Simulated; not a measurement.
Gd:
```cif
data_Gd2
_chemical_formula_sum 'Gd2'
_space_group_name_H-M_alt 'P 1'
_space_group_IT_number 1
_cell_length_a 3.53938
_cell_length_b 3.53938
_cell_length_c 5.64373
_cell_angle_alpha 90.000
_cell_angle_beta 90.000
_cell_angle_gamma 120.000
loop_
_space_group_symop_operation_xyz
  'x, y, z'
loop_
_atom_site_label
_atom_site_type_symbol
_atom_site_fract_x
_atom_site_fract_y
_atom_site_fract_z
_atom_site_occupancy
Gd1 Gd 0.33333 0.66667 0.00000 1
Gd2 Gd 0.66667 0.33333 0.50000 1
```
The run is spin-polarised; directions of the spins, atom by atom: ↑ ↓.

Relaxed with PBEsol.

Q: Which orbitals make up the states near the Fermi level in PBEsol in a plane-wave PAW code?

A: Within 0.5 eV of the Fermi level: Gd 5d 63 %, Gd 4f 29 %. Projections are on Löwdin-orthogonalised atomic valence shells; empty p or d shells of many metals are not among them.

Q: Tabulate the density of states.

A: States/eV per cell of 2 atoms, in 0.25 eV bins, energy from the Fermi level.

| E (eV) | total | Gd 4f | Gd 5d | Gd 6s |
|---|---|---|---|---|
| -4.85 | 0.00 | 0.00 | 0.00 | 0.00 |
| -4.60 | 2.05 | 1.98 | 0.00 | 0.05 |
| -4.35 | 54.12 | 53.93 | 0.06 | 0.11 |
| -4.10 | 0.18 | 0.01 | 0.00 | 0.15 |
| -3.85 | 0.22 | 0.00 | 0.01 | 0.19 |
| -3.60 | 0.27 | 0.00 | 0.02 | 0.23 |
| -3.35 | 0.34 | 0.00 | 0.04 | 0.28 |
| -3.10 | 0.38 | 0.00 | 0.05 | 0.30 |
| -2.85 | 0.43 | 0.00 | 0.08 | 0.31 |
| -2.60 | 0.54 | 0.00 | 0.13 | 0.37 |
| -2.35 | 0.76 | 0.00 | 0.26 | 0.45 |
| -2.10 | 1.68 | 0.01 | 1.00 | 0.60 |
| -1.85 | 1.65 | 0.01 | 1.07 | 0.50 |
| -1.60 | 1.85 | 0.02 | 1.30 | 0.46 |
| -1.35 | 2.26 | 0.03 | 1.76 | 0.40 |
| -1.10 | 2.72 | 0.06 | 2.28 | 0.30 |
| -0.85 | 2.37 | 0.07 | 2.05 | 0.19 |
| -0.60 | 1.88 | 0.07 | 1.60 | 0.14 |
| -0.35 | 4.05 | 0.41 | 3.32 | 0.20 |
| -0.10 | 2.38 | 0.36 | 1.84 | 0.09 |
| 0.15 | 4.14 | 1.13 | 2.64 | 0.19 |
| 0.40 | 4.79 | 2.61 | 1.85 | 0.18 |
| 0.65 | 27.72 | 25.30 | 1.99 | 0.15 |
| 0.90 | 25.13 | 22.33 | 2.45 | 0.14 |
| 1.15 | 2.47 | 1.01 | 1.32 | 0.06 |
| 1.40 | 3.82 | 0.83 | 2.69 | 0.16 |
| 1.65 | 3.62 | 0.49 | 2.79 | 0.16 |
| 1.90 | 3.75 | 0.34 | 2.98 | 0.18 |
| 2.15 | 3.95 | 0.23 | 3.21 | 0.23 |
| 2.40 | 4.11 | 0.16 | 3.46 | 0.24 |
| 2.65 | 2.76 | 0.08 | 2.36 | 0.11 |
| 2.90 | 2.56 | 0.07 | 2.30 | 0.06 |
| 3.15 | 1.26 | 0.03 | 1.13 | 0.03 |
| 3.40 | 1.18 | 0.02 | 1.10 | 0.02 |
| 3.65 | 1.34 | 0.02 | 1.25 | 0.02 |
| 3.90 | 1.38 | 0.02 | 1.29 | 0.02 |
| 4.15 | 1.36 | 0.02 | 1.27 | 0.03 |
| 4.40 | 1.41 | 0.02 | 1.31 | 0.04 |
| 4.65 | 1.49 | 0.01 | 1.37 | 0.06 |

Space group P6_3/mmc (hcp (Mg type)). Symmetry was held in the PBEsol relaxation, as lowered by the spin order. Magnetic state: antiferromagnetic, chosen from 5 collinear starts compared on coarse meshes (ties went to the first, and starts can fall back to one state), not a proven ground state. Textbook magnetic order: ferromagnetic. Caveat: open 4f shells can settle in a state that is not the lowest. No Hubbard U is applied. Spin–orbit coupling is left out wherever it is not named.

Potentials: the earlier of the program's two PAW sets. The files were generated under PBE; for other functionals the program regenerates the frozen cores, and for LDA and PBEsol the local potential too.
